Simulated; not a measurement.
## Polar coupling and shallow donors

Screening note. Mass, the two dielectric constants and the optical phonon energy fix how deep a simple donor lies and how strongly polar phonons hold a carrier back.

The reference row is GaN. Crystals with one conduction valley at Γ, taken as parabolic; one longitudinal optical mode (the highest); isotropic averages.

### Data

Computed with a plane-wave PAW program. electron mass: r²SCAN, band-edge curvature, harmonic mean of principal masses; ε∞, ε₀: r²SCAN, linear response, mean over directions (which differ by under 30 %); LO phonon energy: r²SCAN, linear response at the zone centre; gap: HSE06, on its own or a semilocal cell; conduction minimum: r²SCAN, band path. Cells of the HSE06 gaps: the r²SCAN cell for Ga3AlN4 (P-43m, cP8), GaN; its own cell for FeS2, 4H-ZnO.

The figures follow from the printed values by these rules: polar strength s = 1/ε∞ − 1/ε₀; α = s √(13606 meV × m/ħω_LO); donor depth = 13606 meV × m/ε₀²; radius = 0.0529 nm × ε₀/m.

```
crystal                    electron mass (mₑ)    ε∞  ε₀ (static)  ħω_LO (meV)  E_g (eV)  conduction minimum  1/ε∞ − 1/ε₀  Fröhlich α  donor depth (meV)  donor radius (nm)
-------------------------  ------------------  ----  -----------  -----------  --------  ------------------  -----------  ----------  -----------------  -----------------
Ga3AlN4 (P-43m, cP8)                     0.22  5.12         9.36           98      3.63                   Γ      0.08847        0.49                 34                2.3
GaN (wurtzite), reference                0.18  5.43         9.91           92      3.20                   Γ      0.08325        0.43                 25                2.9
FeS2 (Pa-3)                              0.43  15.1         18.5           55      2.69                   Γ      0.01217        0.13                 17                2.3
4H-ZnO                                   0.18  4.44         9.18           70      2.44                   Γ       0.1163        0.69                 29                2.7
```

Started from generated or typed cells, with no claim that the phase is known: 4H-ZnO. Runs started from generated or typed cells of the structure named: GaN. No claim is made that these are known or stable phases: Ga3AlN4 (P-43m, cP8). Run without spin polarisation: FeS2. Spin–orbit coupling is left out unless named; it moves the gap of Ga3AlN4 (P-43m, cP8), GaN by under 0.05 eV.

### Worked example

The steps for FeS2:

- s = 1/15.1 − 1/18.5 = 0.01217
- α = 0.01217 × √(13606 × 0.43/55) = 0.13
- donor depth: 13606 × 0.43/18.5² = 17 meV
- donor radius: 0.0529 × 18.5/0.43 = 2.3 nm

### Result

By Fröhlich α (weakest coupling first): FeS2 (0.13 ± 0.031), GaN (0.43 ± 0.044) ≈ Ga3AlN4 (P-43m, cP8) (0.49 ± 0.050), 4H-ZnO (0.69 ± 0.064). The ± follows from allowances picked for this note (electron mass 12 %, ε∞ 3 %, ε₀ 4 %, LO phonon energy 3 %), carried to first order and added in quadrature; ≈ joins neighbours closer than their two ± added in quadrature. On this figure 1 of 3 candidates do clearly better than the reference.

### Caveats

With several polar modes the single highest one understates α. Where the radius is under about 1.5 nm the hydrogenic model fails. HSE06 gaps come from coarse meshes and special points. Where several phases of a formula are at hand, those over 0.1 eV/atom above the lowest were not drawn (by r²SCAN where it compared them, else by the largest value; a layered or molecular lowest phase counts only with a dispersion term); other phases could lie lower still. Crystals of Pb, Bi, Tl or Hg, those whose gap spin–orbit coupling moves by over 0.3 eV, and those of Te, I or Sb with no such test at hand were not drawn. Rows are perfect crystals in the structures named, stable or not; films, defects and interfaces will differ. Rows were sampled with a lean to familiar crystals, related or not, whatever their agreement with measurement; tables with many equal figures were not kept. Limits of the draw: one valley at Γ, gap over 0.5 eV, mass under 2 mₑ, ε₀ under 80 and over 1.02 ε∞; for ε, a gap over 0.5 eV at its level, values under 300, no layered crystals; for masses, a gap over 0.6 eV at their level; no unfamiliar magnets, and cubic perovskites only if shown or known to be stable. As a rule kept out of such tables: 4f compounds, open-shell compounds run without a Hubbard term, cells found unstable in the tests at hand, cells close to a higher symmetry, and runs set to a pressure or over 12 % in volume from the crystal's fullest run.
